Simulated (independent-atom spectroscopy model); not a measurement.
Calculated thin-foil intensities (RBEB ionisation, xraylib yields and rates) for an ideal detector. Only a fixed set of main lines is modelled (Kα, Kβ; from Sc Lℓ, Lη, Lα, Lβ1-4,6,15, Lγ1-3; from Gd Mα and Mβ, which are rough), and Siegbahn partners within 80 eV are merged at their weighted mean. Lines under 0.5 % are left out. Conditions: 80 keV beam, spectrum up to 20 keV.

Task: Every element of the compound shows at least one peak. Which elements are present, and in what ratio?

```tsv
energy (keV)	relative intensity
0.677	64.2
0.811	3.4
0.831	0.79
0.930	54.3
0.949	13.9
1.022	2.7
2.622	98.6
2.816	8.0
3.313	100.0
3.590	11.6
8.041	42.3
8.905	5.7
```

In this model the signal per atom, relative to the largest, is 0.591 for the peak at 0.677, 1.00 for the peak at 0.930, 0.908 for the peak at 2.622, 0.921 for the peak at 3.313.

Result: K₂CuCl₂F₂. Assignments: 0.677 F Kα1,2, 0.811 Cu Lℓ, 0.831 Cu Lη, 0.930 Cu Lα1,2, 0.949 Cu Lβ1, 1.022 Cu Lβ3,4, 2.622 Cl Kα1,2, 2.816 Cl Kβ1,3, 3.313 K Kα1,2, 3.590 K Kβ1,3, 8.041 Cu Kα1,2, 8.905 Cu Kβ1,3. Intensity over signal per atom gives F 64.2/0.591 ≈ 110, Cu 54.3/1.00 ≈ 54, Cl 98.6/0.908 ≈ 110, K 100.0/0.921 ≈ 110, in the ratio 2 : 1 : 2 : 2.
